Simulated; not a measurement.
Input for the program (plane-wave DFT, PAW):

```yaml
crystal:
  lattice:
    - [0.20885136, 5.249009018, 5.249009018]
    - [5.457860378, 0.0, 5.457860378]
    - [5.457860378, 5.457860378, 0.0]
  atoms:
    - { symbol: Cs, position: [0.0, 0.0, 0.0] }
    - { symbol: Ba, position: [0.191358061, 0.269547313, 0.269547313] }
    - { symbol: Ba, position: [0.808641939, 0.730452687, 0.730452687] }
    - { symbol: Ba, position: [0.5, 0.5, 0.5] }
basis:
  ecutwfc: 420
kpoints:
  mp_grid: { grid: [6, 6, 6] }
hamiltonian:
  xc: pbe
scf:
  occupations: { method: gaussian, width: 0.1 }
output:
  forces: true
  stress: true
  eigenvalues: true
```

Launched with
```bash
dft run input.yaml --threads 1 --pin off --max-ram 1331MiB --backend cpu --events-out ev --progress --plain --runs-dir out
```

Theory: DFT PBE, scalar-relativistic, plane waves, PAW.

Part of what the program printed, abridged (final results; tables in files aren't shown):

```
SCF 1 converged in 8 iterations: F = -23518.581291 eV  dr2 = 5.87e-9
SCF converged after 8 iterations
Free energy (F): -23518.581291 eV
Harris-Foulkes:  -23518.581291 eV  (|F-HF|=7.06e-10)
Internal energy: -23518.543783 eV  (E = F + TS)
E sigma→0 (E₀):  -23518.562537 eV
Entropy (-TS):   -0.037508 eV (-9.377 meV/atom)
Fermi energy:    4.363841 eV
--- Per-component energies (eV) ---
  E_band       = -375.463251
  E_kinetic    = 637.815684
  E_local      = -1616.624259  (includes V_loc(G=0)·N_el)
  E_nonlocal   = 201.245887
  E_hartree    = 526.734694
  E_xc         = -671.001081
  E_vxc        = -523.346957  (∫ρ·V_xc dr)
  E_paw        = -20744.110524  (= ΣΔE_a)
  E_vpaw       = -128.024539  (= ΣTr[D̂ρ^β])
  E_aug_tail   = -0.000007  (compensation charges beyond the density's cutoff)
  E_ewald      = -1852.604177
  E_smearing   = -0.037508  (= −TS)
--- Forces (eV/Å), atoms counted from 1 ---
  atom   1  Cs     0.00000000     0.00000000     0.00000000
  atom   2  Ba    -0.22940239     0.22940239     0.22940239
  atom   3  Ba     0.22940239    -0.22940239    -0.22940239
  atom   4  Ba     0.00000000     0.00000000     0.00000000
--- Stress (GPa, compression-positive) ---
       -0.197618      -0.390478      -0.390478
       -0.390478      -0.197618       0.390478
       -0.390478       0.390478      -0.197618
  P = ⅓ Tr σ = -0.1976 GPa (-1.976 kbar)
--- Band table (eV; the first three rows and the last of 32) ---
  k-point 0: bands = ["-25.0092", "-25.0025", "-24.8577", "-18.5342", "-10.2868", "-10.1830", "-10.1690", "-10.1690", "-10.1290", "-10.1290", "-10.0107", "-10.0107", "-9.9052", "-5.4008", "-5.4008", "-5.3864", "1.9366", "4.1781", "4.1781", "4.8350", "4.8350", "4.8602", "4.8602", "5.0908"]
  k-point 1: bands = ["-25.0088", "-25.0028", "-24.8579", "-18.5342", "-10.2891", "-10.1835", "-10.1688", "-10.1685", "-10.1302", "-10.1276", "-10.0098", "-10.0083", "-9.9068", "-5.4022", "-5.4004", "-5.3865", "2.0918", "4.2377", "4.2424", "4.5850", "4.7349", "4.8181", "4.8945", "5.0335"]
  k-point 2: bands = ["-25.0077", "-25.0036", "-24.8583", "-18.5343", "-10.2937", "-10.1824", "-10.1683", "-10.1652", "-10.1327", "-10.1302", "-10.0080", "-10.0035", "-9.9091", "-5.4048", "-5.3996", "-5.3868", "2.5196", "3.9239", "4.3659", "4.4037", "4.7460", "4.7889", "5.0229", "5.0655"]
  k-point 31: bands = ["-25.0067", "-25.0034", "-24.8595", "-18.5343", "-10.2850", "-10.1866", "-10.1866", "-10.1689", "-10.1308", "-10.1308", "-9.9908", "-9.9908", "-9.9238", "-5.4010", "-5.4010", "-5.3909", "3.2536", "3.3329", "4.4236", "4.6827", "4.6827", "4.7804", "4.7804", "4.8321"]
```

The run converged.

Run time: the PBE single point behind this (4 atoms in its input) needed 37 s of wall time on one thread (processor not recorded). The program was a development build.
